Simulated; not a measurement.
Input:

Input:
```yaml
crystal:
  lattice:
    - [2.7400001704, 0.0, 0.0]
    - [-1.3700000852, 2.372909754, 0.0]
    - [0.0, 0.0, 4.39496]
  atoms:
    - { symbol: Tc, position: [0.3333333333, 0.6666666667, 0.75] }
    - { symbol: Tc, position: [0.6666666667, 0.3333333333, 0.25] }
kpoints:
  mp_grid: { grid: [14, 14, 8] }
basis: { xc_grid: 2 }
hamiltonian:
  xc: pbe
  pseudopotentials: { kind: paw }
scf:
  occupations: { method: gaussian, width: 0.1 }
relax:
  f_tol: 0.02
  max_steps: 150
  cell: {}
output: { eigenvalues: true }
```

Output (shortened):

```
Pseudopotential: Tc, paw, valence charge 15
Functional definition: PBE
Crystal: 2 atoms, lattice volume = 28.575 Å³
Basis set: ecut = 500 eV, 713 PW (Γ), exchange–correlation on 40×40×72 points (8 copies of the dense FFT grid, shifted against one another)
Bands: 19, of which v1, the nominal top of the filled ones, is band 15 counted from 1 (14 counted from 0)
Symmetry: 24 space group operations
Space group: P63/mmc (ITA 194), of the structure as read, at distance tolerance 3.1e-5 Å
k-points: 120 of 1568
SCF iter   1: F=—  HF=-10796.386293 eV  |F-HF|=—  |Δ(HF+E_count)|=         —  Δρ=5.53e-2  dr2=8.49e-1  ethr=3.10e-3  ⟨swp⟩=5.0  Hψ=9040  notcnv=0
preconditioner: auto → none
SCF iter   2: F=—  HF=-10796.165872 eV  |F-HF|=—  |Δ(HF+E_count)|=   2.20e-1  Δρ=2.89e-2  dr2=2.29e-1  ethr=2.83e-3  ⟨swp⟩=2.0  Hψ=3685  notcnv=0  defer=13
SCF iter   3: F=—  HF=-10796.091651 eV  |F-HF|=—  |Δ(HF+E_count)|=   7.42e-2  Δρ=2.36e-3  dr2=7.30e-4  ethr=7.62e-4  ⟨swp⟩=3.0  Hψ=4529  notcnv=0  defer=13
SCF iter   4: F=—  HF=-10796.091765 eV  |F-HF|=—  |Δ(HF+E_count)|=   1.14e-4  Δρ=1.42e-4  dr2=5.65e-6  ethr=2.43e-6  ⟨swp⟩=2.0  Hψ=3469  notcnv=0  defer=13
SCF iter   5: F=—  HF=-10796.091765 eV  |F-HF|=—  |Δ(HF+E_count)|=   1.67e-7  Δρ=2.74e-5  dr2=1.10e-7  ethr=1.88e-8  ⟨swp⟩=2.0  Hψ=3133  notcnv=0  defer=13
SCF iter   6: F=-10796.091765 eV  HF=-10796.091765 eV  |F-HF|=1.36e-10  |Δ(HF+E_count)|=   1.61e-8  Δρ=6.43e-6  dr2=5.33e-9  ethr=3.33e-10  ⟨swp⟩=4.6  Hψ=8395  notcnv=0
SCF 1 converged in 6 iterations: F = -10796.091765 eV  dr2 = 5.33e-9
relax step   1: F+E_penalty+E_count = -10796.09176520 eV  Δ(F+E_penalty+E_count) = +0.000e0 eV  max|allowed force component| = 3.759e-17 eV/Å  Δτ_max = 0.0000 Å  P = +3.142 GPa  Ω = 28.575 Å³  (6 SCF iters, dr2 threshold 1.00e-7 eV, accepted)
Crystal: 2 atoms, lattice volume = 29.308 Å³
Basis set: ecut = 500 eV, 725 PW (Γ), exchange–correlation on 40×40×72 points (8 copies of the dense FFT grid, shifted against one another)
iter 1 solved again at ethr=1.76e-6 eV; its pass at ethr=3.10e-3 eV (dr2=5.27e-4 eV) is discarded
SCF iter   1: F=—  HF=-10796.088804 eV  |F-HF|=—  |Δ(HF+E_count)|=         —  Δρ=1.49e-3  dr2=5.79e-4  ethr=1.76e-6  ⟨swp⟩=2.4  Hψ=12765  notcnv=0
preconditioner: auto → none
SCF iter   2: F=—  HF=-10796.088623 eV  |F-HF|=—  |Δ(HF+E_count)|=   1.81e-4  Δρ=4.63e-4  dr2=2.70e-5  ethr=1.76e-6  ⟨swp⟩=2.7  Hψ=3985  notcnv=0
SCF iter   3: F=—  HF=-10796.088621 eV  |F-HF|=—  |Δ(HF+E_count)|=   1.93e-6  Δρ=1.65e-4  dr2=2.98e-6  ethr=9.00e-8  ⟨swp⟩=1.0  Hψ=2280  notcnv=0
iter 4 did not close the SCF: its close was put off for the readings that it lacked (scf_convergence_deferred on its scf_iter line)
SCF iter   4: F=-10796.088621 eV  HF=-10796.088621 eV  |F-HF|=4.41e-9  |Δ(HF+E_count)|=   9.93e-8  Δρ=1.13e-5  dr2=1.39e-8  ethr=9.94e-9  ⟨swp⟩=1.0  Hψ=2282  notcnv=0
iter 5 did not close the SCF: its close was put off for the readings that it lacked (scf_convergence_deferred on its scf_iter line)
SCF iter   5: F=-10796.088621 eV  HF=-10796.088621 eV  |F-HF|=5.82e-11  |Δ(HF+E_count)|=   2.87e-9  Δρ=2.69e-6  dr2=7.98e-10  ethr=4.62e-11  ⟨swp⟩=3.0  Hψ=4342  notcnv=0
SCF iter   6: F=-10796.088621 eV  HF=-10796.088621 eV  |F-HF|=5.46e-12  |Δ(HF+E_count)|=  2.00e-11  Δρ=2.69e-7  dr2=5.42e-12  ethr=2.66e-12  ⟨swp⟩=1.0  Hψ=5692  notcnv=0
SCF 2 converged in 6 iterations: F = -10796.088621 eV  dr2 = 5.42e-12
relax step   2: F+E_penalty+E_count = -10796.08862147 eV  Δ(F+E_penalty+E_count) = +3.144e-3 eV  max|allowed force component| = 1.214e-17 eV/Å  Δτ_max = 0.0000 Å  P = -4.346 GPa  Ω = 29.308 Å³  energy of the carried Pulay correction = -1.871e-5 eV  (6 SCF …
Crystal: 2 atoms, lattice volume = 28.879 Å³
iter 1 solved again at ethr=5.86e-7 eV; its pass at ethr=3.10e-3 eV (dr2=1.76e-4 eV) is discarded
SCF iter   1: F=—  HF=-10796.094772 eV  |F-HF|=—  |Δ(HF+E_count)|=         —  Δρ=8.37e-4  dr2=1.81e-4  ethr=5.86e-7  ⟨swp⟩=1.9  Hψ=12471  notcnv=0
preconditioner: auto → none
SCF iter   2: F=—  HF=-10796.094716 eV  |F-HF|=—  |Δ(HF+E_count)|=   5.59e-5  Δρ=2.57e-4  dr2=8.27e-6  ethr=5.86e-7  ⟨swp⟩=2.9  Hψ=4060  notcnv=0
SCF iter   3: F=—  HF=-10796.094715 eV  |F-HF|=—  |Δ(HF+E_count)|=   1.03e-6  Δρ=9.22e-5  dr2=9.17e-7  ethr=2.76e-8  ⟨swp⟩=1.0  Hψ=2280  notcnv=0
SCF iter   4: F=—  HF=-10796.094714 eV  |F-HF|=—  |Δ(HF+E_count)|=   1.25e-6  Δρ=6.09e-6  dr2=4.01e-9  ethr=3.06e-9  ⟨swp⟩=1.0  Hψ=2281  notcnv=0
SCF iter   5: F=—  HF=-10796.094714 eV  |F-HF|=—  |Δ(HF+E_count)|=  8.35e-10  Δρ=1.41e-6  dr2=2.15e-10  ethr=1.34e-11  ⟨swp⟩=3.0  Hψ=4362  notcnv=0
SCF iter   6: F=-10796.094714 eV  HF=-10796.094714 eV  |F-HF|=7.28e-12  |Δ(HF+E_count)|=  7.28e-12  Δρ=1.52e-7  dr2=1.61e-12  ethr=1.00e-12  ⟨swp⟩=5.8  Hψ=9881  notcnv=0
SCF 3 converged in 6 iterations: F = -10796.094714 eV  dr2 = 1.61e-12
relax step   3: F+E_penalty+E_count = -10796.09471403 eV  Δ(F+E_penalty+E_count) = -2.949e-3 eV  max|allowed force component| = 7.517e-17 eV/Å  Δτ_max = 0.0000 Å  P = -0.089 GPa  Ω = 28.879 Å³  energy of the carried Pulay correction = -7.819e-6 eV  (6 SCF iters, accepted)
Crystal: 2 atoms, lattice volume = 28.871 Å³
iter 1 solved again at ethr=1.21e-10 eV; its pass at ethr=3.10e-3 eV (dr2=3.64e-8 eV) is discarded
SCF iter   1: F=—  HF=-10796.094717 eV  |F-HF|=—  |Δ(HF+E_count)|=         —  Δρ=1.39e-5  dr2=5.03e-8  ethr=1.21e-10  ⟨swp⟩=2.0  Hψ=11545  notcnv=0
preconditioner: auto → none
iter 2 did not close the SCF: its close was put off for the readings that it lacked (scf_convergence_deferred on its scf_iter line)
SCF iter   2: F=-10796.094717 eV  HF=-10796.094717 eV  |F-HF|=2.91e-11  |Δ(HF+E_count)|=   2.83e-8  Δρ=4.25e-6  dr2=2.24e-9  ethr=1.21e-10  ⟨swp⟩=2.1  Hψ=3791  notcnv=0
iter 3 did not close the SCF: its close was put off for the readings that it lacked (scf_convergence_deferred on its scf_iter line)
SCF iter   3: F=-10796.094717 eV  HF=-10796.094717 eV  |F-HF|=4.00e-11  |Δ(HF+E_count)|=  8.19e-11  Δρ=1.61e-6  dr2=2.68e-10  ethr=7.45e-12  ⟨swp⟩=1.0  Hψ=2280  notcnv=0
iter 4 did not close the SCF: its close was put off for the readings that it lacked (scf_convergence_deferred on its scf_iter line)
SCF iter   4: F=-10796.094717 eV  HF=-10796.094717 eV  |F-HF|=5.46e-12  |Δ(HF+E_count)|=  5.46e-11  Δρ=9.04e-8  dr2=9.09e-13  ethr=1.00e-12  ⟨swp⟩=1.0  Hψ=2280  notcnv=0
iter 5 did not close the SCF: its close was put off for the readings that it lacked (scf_convergence_deferred on its scf_iter line)
SCF iter   5: F=-10796.094717 eV  HF=-10796.094717 eV  |F-HF|=1.82e-12  |Δ(HF+E_count)|=  5.46e-12  Δρ=1.66e-8  dr2=4.23e-14  ethr=1.00e-12  ⟨swp⟩=1.0  Hψ=2280  notcnv=0
SCF iter   6: F=-10796.094717 eV  HF=-10796.094717 eV  |F-HF|=3.64e-12  |Δ(HF+E_count)|=  1.82e-12  Δρ=3.08e-9  dr2=1.01e-15  ethr=1.00e-12  ⟨swp⟩=1.0  Hψ=5040  notcnv=0
SCF 4 converged in 6 iterations: F = -10796.094717 eV  dr2 = 1.01e-15
relax step   4: F+E_penalty+E_count = -10796.09471664 eV  Δ(F+E_penalty+E_count) = -2.619e-6 eV  max|allowed force component| = 1.908e-17 eV/Å  Δτ_max = 0.0000 Å  P = -0.003 GPa  Ω = 28.871 Å³  energy of the carried Pulay correction = -7.608e-6 eV  (6 SCF …
Crystal: 2 atoms, lattice volume = 28.871 Å³
Basis set: ecut = 500 eV, 713 PW (Γ), exchange–correlation on 48×48×72 points (8 copies of the dense FFT grid, shifted against one another)
iter 1 solved again at ethr=1.84e-9 eV; its pass at ethr=3.10e-3 eV (dr2=5.51e-7 eV) is discarded
SCF iter   1: F=—  HF=-10796.094727 eV  |F-HF|=—  |Δ(HF+E_count)|=         —  Δρ=1.56e-5  dr2=2.28e-9  ethr=1.84e-9  ⟨swp⟩=4.0  Hψ=17072  notcnv=0
preconditioner: auto → none
SCF iter   2: F=—  HF=-10796.094727 eV  |F-HF|=—  |Δ(HF+E_count)|=   1.77e-7  Δρ=7.80e-6  dr2=5.34e-10  ethr=7.59e-12  ⟨swp⟩=2.4  Hψ=3652  notcnv=0
iter 3 did not close the SCF: its close was put off for the readings that it lacked (scf_convergence_deferred on its scf_iter line)
SCF iter   3: F=-10796.094727 eV  HF=-10796.094727 eV  |F-HF|=2.18e-11  |Δ(HF+E_count)|=   2.64e-8  Δρ=2.18e-7  dr2=1.03e-12  ethr=1.78e-12  ⟨swp⟩=2.8  Hψ=4195  notcnv=0
iter 4 did not close the SCF: its close was put off for the readings that it lacked (scf_convergence_deferred on its scf_iter line)
SCF iter   4: F=-10796.094727 eV  HF=-10796.094727 eV  |F-HF|=1.82e-12  |Δ(HF+E_count)|=  2.18e-11  Δρ=1.94e-8  dr2=3.91e-14  ethr=1.00e-12  ⟨swp⟩=1.0  Hψ=2280  notcnv=0
iter 5 did not close the SCF: its close was put off for the readings that it lacked (scf_convergence_deferred on its scf_iter line)
SCF iter   5: F=-10796.094727 eV  HF=-10796.094727 eV  |F-HF|=9.09e-12  |Δ(HF+E_count)|=  7.28e-12  Δρ=4.39e-9  dr2=2.84e-15  ethr=1.00e-12  ⟨swp⟩=1.0  Hψ=2280  notcnv=0
iter 6 did not close the SCF: its close was put off for the readings that it lacked (scf_convergence_deferred on its scf_iter line)
SCF iter   6: F=-10796.094727 eV  HF=-10796.094727 eV  |F-HF|=3.64e-12  |Δ(HF+E_count)|=  1.82e-12  Δρ=7.92e-10  dr2=8.70e-17  ethr=1.00e-12  ⟨swp⟩=1.0  Hψ=2280  notcnv=0
SCF iter   7: F=-10796.094727 eV  HF=-10796.094727 eV  |F-HF|=1.82e-12  |Δ(HF+E_count)|=  3.64e-12  Δρ=2.48e-10  dr2=1.73e-17  ethr=1.00e-12  ⟨swp⟩=1.5  Hψ=5137  notcnv=0
SCF 5 converged in 7 iterations: F = -10796.094727 eV  dr2 = 1.73e-17
relax step   5: F+E_penalty+E_count = -10796.09472717 eV  Δ(F+E_penalty+E_count) = -1.053e-5 eV  max|allowed force component| = 1.677e-17 eV/Å  Δτ_max = 0.0000 Å  P = +0.001 GPa  Ω = 28.871 Å³  stress off target by 8.08e-3 GPa  SCF on the basis re-selected at …
basis re-selected at this cell: Δ(F+E_penalty+E_count) = -1.053e-5 eV, ΔP = +0.004 GPa vs the last step
the relaxation is at rest under the 24 symmetry operations that the run kept from its start: a minimum is not shown …
SCF converged after 7 iterations
Stability not checked: this state was not tested for a lower state beside it, because too few of the mixer's solves of this state at the end of the SCF gave a …
Free energy (F): -10796.094727 eV
Harris-Foulkes:  -10796.094727 eV  (|F-HF|=1.82e-12)
Internal energy: -10796.083553 eV  (E = F + TS)
E sigma→0 (E₀):  -10796.089140 eV
Entropy (-TS):   -0.011174 eV (-5.587 meV/atom)
Fermi energy:    22.101302 eV
--- Per-component energies (eV) ---
  E_band       = -103.313262
  E_kinetic    = 1246.985651
  E_local      = -2381.747942  (includes V_loc(G=0)·N_el)
  E_nonlocal   = 572.085626
  E_hartree    = 644.981254
  E_xc         = -479.020329
  E_vxc        = -589.965178  (∫ρ·V_xc dr)
  E_paw        = -6556.515192  (= ΣΔE_a)
  E_vpaw       = -240.633867  (= ΣTr[D̂ρ^β])
  E_aug_tail   = -0.000060  (compensation charges beyond the density's cutoff)
  E_ewald      = -3842.852561
  E_smearing   = -0.011174  (= −TS)
  E_closure    = 0.000000  (closes the sum)
  Σ components = -10796.094727   (vs F -10796.094727, Δ=0.00e0)
  [band-id]    e_kinetic+e_local+e_nonlocal+2·e_hartree+e_vxc+e_vpaw+e_augmentation_tail = -103.313262   (vs E_band -103.313262, Δ=-2.01e-7)
--- Forces (eV/Å), atoms counted from 1 ---
  atom   1  Tc     0.00000000     0.00000000     0.00000000
  atom   2  Tc     0.00000000     0.00000000     0.00000000
  max |Σ_I F_I| component: 5.78e-18 eV/Å
--- Stress (GPa, compression-positive) ---
        0.004827       0.000000       0.000000
        0.000000       0.004827       0.000000
        0.000000       0.000000      -0.008080
  P = ⅓ Tr σ = 0.0005 GPa (0.005 kbar)
--- Band table (eV; the first three rows and the last of 120) ---
  k-point 0: bands = ["-44.6584", "-44.4241", "-17.2639", "-16.1872", "-16.1872", "-16.0035", "-16.0035", "-15.9610", "14.8644", "16.7621", "20.6009", "20.6009", "20.6899", "21.3141", "21.3141", "21.9925", "21.9925", "23.8063", "24.6352"]
  k-point 1: bands = ["-44.6496", "-44.4332", "-17.2169", "-16.1803", "-16.1803", "-16.0135", "-16.0105", "-16.0105", "15.0354", "16.8140", "20.5135", "20.5135", "20.5988", "21.2118", "21.2118", "22.2226", "22.2226", "23.3028", "24.6466"]
  k-point 2: bands = ["-44.6247", "-44.4590", "-17.0820", "-16.1616", "-16.1605", "-16.1605", "-16.0306", "-16.0306", "15.5160", "16.9369", "20.3730", "20.3883", "20.3883", "20.9637", "20.9637", "22.1658", "22.7542", "22.7542", "24.6092"]
  k-point 119: bands = ["-44.3929", "-44.3929", "-17.0136", "-17.0136", "-16.6984", "-16.6984", "-16.1934", "-16.1934", "18.1967", "18.1967", "19.0069", "19.0069", "20.3592", "20.3592", "22.0956", "22.0956", "24.7416", "24.7416", "30.9531"]
--- Relaxed structure (4 steps of the walk, 3 accepted, 1 SCFs on fresh bases) ---
  F+E_penalty+E_count = -10796.09472717 eV   max|allowed force component| = 1.677e-17 eV/Å   (the final SCF, on the basis selected at the relaxed cell)
  cell:  # Å, volume = 28.8705 Å³
    - [2.7514113426432765, 0.0, 0.0]
    - [-1.3757056713216382, 2.3827921189897276, 2.697341550773578e-19]
    - [0.0, 4.995852961602983e-19, 4.403655666759316]
  atoms:
    - { symbol: Tc, position: [0.33333333333333337, 0.6666666666666667, 0.75] }
    - { symbol: Tc, position: [0.6666666666666667, 0.33333333333333337, 0.25] }
```

Cost: very roughly 24 core-seconds on shared cores.

Space group P6_3/mmc (hcp (Mg type)). The PBE relaxation kept the symmetry of its start. No spin polarisation was allowed. Spin–orbit coupling is left out wherever it is not named.

Potentials: the later of the program's two PAW sets.

The program is a plane-wave DFT code.
